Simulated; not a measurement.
Problem. Write an input for a single-point calculation of GeAt2 with LDA (scalar-relativistic), a cutoff of 600 eV (density cutoff 5 times that), a Γ-centred 6×6×4 mesh and Gaussian smearing of 0.05 eV, without spin polarisation. Forces, stress and eigenvalues are wanted. The structure:
```
CELL_PARAMETERS angstrom
4.5956682122 0.0000000000 0.0000000000
-2.2978341062 3.9799654192 0.0000000000
0.0000000000 0.0000000000 7.5555940073
ATOMIC_POSITIONS crystal
Ge 0.0000000000 0.0000000000 0.0000000000
At 0.3333333333 0.6666666667 0.2500000000
At 0.6666666667 0.3333333333 0.7500000000
```

Solution. 
```yaml
crystal:
  lattice:
    - [4.5956682122, 0.0, 0.0]
    - [-2.2978341062, 3.9799654192, 0.0]
    - [0.0, 0.0, 7.5555940073]
  atoms:
    - { symbol: Ge, position: [0.0, 0.0, 0.0] }
    - { symbol: At, position: [0.3333333333, 0.6666666667, 0.25] }
    - { symbol: At, position: [0.6666666667, 0.3333333333, 0.75] }
basis:
  ecutwfc: 600
  ecutrho_ratio: 5
kpoints:
  mp_grid: { grid: [6, 6, 4] }
hamiltonian:
  xc: lda
scf:
  occupations: { method: gaussian, width: 0.05 }
output:
  forces: true
  stress: true
  eigenvalues: true
```

Launched as:
```sh
dft run input.yaml --threads 4 --pin off --max-ram 4096MiB --backend cpu --events-out ev --progress --plain --runs-dir out
```

Run as written, it has 64 valence electrons, 4585 plane waves at Γ, 12 symmetry operations and 24 irreducible k-points; it took 7 SCF iterations in all. It ran for 4.2 s on 4 threads of Arm Neoverse N1, with other jobs on the host, peak memory 0.62 GiB.

The start was a prototype's sites filled with these elements, not a measured cell.
